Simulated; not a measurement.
Al4C3 in space group R-3m (No. 166; Al on 6c, Al on 6c, C on 6c, C on 3a) under volume change, LDA in a plane-wave PAW code, shape and atoms relaxed at each volume.

```
V (Å³/atom)  E − E(relaxed) (meV/atom)  P (GPa)  gap on the k-mesh (eV)
-----------  -------------------------  -------  ----------------------
10.196                            57.0    19.52                    1.27
10.532                             [?]      [?]                     [?]
10.869                             [?]      [?]                     [?]
11.205                             0.0     0.00                    1.31
11.541                             5.2    -4.82                    1.32
11.877                            19.8    -8.98                    1.34
12.213                            42.4   -12.57                    1.35
```

**Question.** Complete the blanks.

**Answer.** 
- 10.869, E − E(relaxed) (meV/atom): 5.7
- 10.869, P (GPa): 5.58
- 10.869, gap on the k-mesh (eV): 1.30
- 10.532, E − E(relaxed) (meV/atom): 24.0
- 10.532, P (GPa): 12.04
- 10.532, gap on the k-mesh (eV): 1.28

**Question.** What does a third-order Birch–Murnaghan fit give for V₀, B₀ and B′?

**Answer.** V₀ = 11.20 Å³/atom, B₀ = 172 GPa, B′ = 3.9.

**Question.** How does the gap respond to pressure near equilibrium?

**Answer.** dE_g/d ln V ≈ 0.4 eV, so dE_g/dP = −(dE_g/d ln V)/B₀ ≈ -2.4 meV/GPa (for the gap sampled on this mesh).

The first step of the workflow began from a Materials Project structure, measured or hypothetical; the Crystallography Open Database files this formula in space group No. 166, but the cells were not matched. Its standing as an ambient phase is unchecked. The cell was relaxed with LDA under the symmetry of its start; its stability against distortions is not shown here.

Potentials: the later of the program's two PAW sets.
